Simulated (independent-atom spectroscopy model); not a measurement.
**X-ray reflectivity of CoSi₂ / TiO₂ / VO₂ / GaN**

Model calculation of the specular X-ray reflectivity by Parratt recursion with Névot-Croce roughness and Henke factors; no beam divergence or background; θ is the grazing angle of incidence, not 2θ. Photon energy 8047.8 eV; layers from the top.

```csv
layer,density (g/cm³),thickness (nm),roughness of its top (nm)
CoSi₂,4.65,20.5,0.27
TiO₂,3.78,2.87,0.87
VO₂,4.52,7.72,0.34
GaN,6.15,substrate,0.79
```

(θ (°), log₁₀ R): (0.080, -0.02), (0.110, -0.03), (0.140, -0.04), (0.170, -0.05), (0.200, -0.06), (0.230, -0.08), (0.260, -0.12), (0.290, -0.22), (0.320, -0.64), (0.350, -0.93), (0.380, -1.46), (0.410, -1.32), (0.440, -1.61), (0.470, -1.78), (0.500, -1.77), (0.530, -2.02), (0.560, -2.52), (0.590, -2.33), (0.620, -2.09), (0.650, -2.18), (0.680, -2.59), (0.710, -3.08), (0.740, -2.80), (0.770, -2.63), (0.800, -2.72), (0.830, -2.92), (0.860, -3.05), (0.890, -3.11), (0.920, -3.25), (0.950, -3.34), (0.980, -3.22), (1.010, -3.14), (1.040, -3.23), (1.070, -3.53), (1.100, -3.79), (1.130, -3.59), (1.160, -3.43), (1.190, -3.48), (1.220, -3.71), (1.250, -3.91)

The reflectivity stays below one half from 0.32° on. Away from its ends the grid shows 5 minima deeper than 0.02 in log₁₀ R, and log₁₀ R is -3.9 at 1.25°.
